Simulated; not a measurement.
## LiVO₂F₂: 51V NMR of the central transition

Cell: a computed structure from the Materials Project (it need not be an observed phase).

Space group Pca2_1 (No. 29); a = 6.7104, b = 5.0861, c = 8.4650 Å.

```csv
site,Wyckoff,site symmetry,x,y,z
Li,4a,1,0.2470,0.0287,0.2731
V,4a,1,0.9897,0.5459,0.9783
O9,4a,1,0.0365,0.3158,0.3037
O10,4a,1,0.2461,0.6083,0.0314
F17,4a,1,0.0853,0.1788,0.6116
F18,4a,1,0.0634,0.2032,0.9200
```

One atom of each set is listed.

Level of theory: DFT, r2SCAN, plane waves and PAW, scalar-relativistic, 500 eV cutoff, Γ-centred 4×5×3 k-points, Fermi–Dirac smearing 0.02 eV.

51V has I = 7/2 and Q = -52.00 mb (Pyykkö 2018); at 16.4 T its Larmor frequency is ν₀ = 183.9 MHz. Only the quadrupole interaction is simulated: positions count from each site's isotropic chemical shift, and J coupling is left out, as are shift anisotropy and dipolar coupling, which fast spinning averages.

(1) What does the 51V spectrum (fast magic-angle spinning) show for each site?

Answers

(1) 

```json
{"site": "V", "first shell": "3 O at 1.65–1.87 Å, 2 F at 1.87–1.88 Å", "C_Q (MHz)": "6.77", "η": "0.14", "P_Q (MHz)": "6.79", "δ_QIS (ppm)": "-3.48", "breadth (kHz)": "1.42"}
```

δ_QIS = −(ν_Q²/30ν₀²)[I(I+1) − 3/4](1 + η²/3) × 10⁶ ppm with ν_Q = 3|C_Q|/[2I(2I−1)]; it falls as 1/B₀² in ppm, and the breadth as 1/B₀ in kHz.

At this cell the r2SCAN pressure is -7 GPa, so with r2SCAN the cell would shrink if it were relaxed. The entry's cell may itself be off. The largest force is 1.6 eV/Å, so the atoms aren't at the calculated equilibrium and relaxing them would move these values.

Time and hardware: a run of the calculation behind this (24 atoms in its input) took 78 s of wall time on one thread of Intel Xeon 6975P-C (Granite Rapids), with a peak memory of 1.2 GiB. The command was `dft run input.yaml --threads 1 --pin off --max-ram 2560MiB --backend cpu --events-out ev --progress --plain --runs-dir out`. The host was shared with other jobs. The program was a development build.
